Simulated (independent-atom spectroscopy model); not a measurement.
## Rb₂InBiF₆: ion backscattering

Material: Rb₂InBiF₆, density 4.36 g/cm³ (from a DFT-relaxed cell). Simulated ion backscattering from a thin film (Rutherford cross sections with L'Ecuyer screening, mean atomic weights, no energy loss or resonances); ideal resolution, and atoms about as light as the ion give no peak.

Input settings:

```yaml
task: "rbs"
elements: ["Rb", "In", "Bi", "F"]
counts: [2, 1, 1, 6]
density: 4.36   # g/cm^3
ion: "Li"
ion_energy: 3.0   # MeV
scattering_angle: 160   # deg
```

Conditions: 3 MeV ⁷Li ions, scattering angle 160°.

```csv
energy (keV),assignment,relative intensity,kinematic factor,cross section (b/sr)
666,F,5.5,0.2219,0.0845
2180,Rb,39.8,0.7267,1.85
2366,In,35.0,0.7887,3.25
2634,Bi,100.0,0.8778,9.30
```
